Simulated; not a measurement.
# Is this MgCd₃Se₄ stable against decomposition?

All numbers below come from an electronic-structure code, DFT PBE, scalar-relativistic, plane waves, PAW. All cells share a 420 eV cutoff and Γ-centred k meshes spaced at most about 0.3 Å⁻¹ (2π included). No spin polarisation.

The zero of energy is the elements' standard structures at the same level; no fitted shifts are applied.

These are static total energies at zero pressure. The reference form of Se is held partly by dispersion forces, which this level lacks.

The competitors are the elements and 15 reference phases of this chemical system (from databases or known types, among them CdSe, CdSe2, Mg15Cd, Mg2Cd, Mg3Cd, Mg5Cd, Mg5Se, Mg7Cd), relaxed at the same level; other known phases may be missing.

The candidate was reached from: Mg and Cd ordered on zinc blende sites.

```xyz
8
Lattice="4.3540 0.0000 0.0000 0.0000 4.3540 0.0000 0.0000 0.0000 12.2378" Properties=species:S:1:pos:R:3 pbc="T T T"
Mg    2.1770    2.1770    6.1189
Cd    0.0000    0.0000    9.1154
Cd    2.1770    2.1770    0.0000
Cd    0.0000    0.0000    3.1223
Se    2.1770    0.0000    1.5606
Se    0.0000    2.1770    4.6894
Se    2.1770    0.0000    7.5483
Se    0.0000    2.1770   10.6771
```

Question: Where does it stand against these competitors?

Answer: Too close to call. Its formation energy is -0.786 eV/atom. The lowest competing mixture at this composition is this:

```tsv
phase	space group	source	share of atoms	ΔE_f (eV/atom)
CdSe	F-43m (No. 216)	Materials Project	0.7500	-0.633
MgSe	P6_3mc (No. 186)	Materials Project	0.2500	-1.261
```

The mixture lies at -0.790 eV/atom, and the candidate lies level with it within the noise. The candidate matches no cell in the subsets of the Crystallography Open Database and the Materials Project at hand.
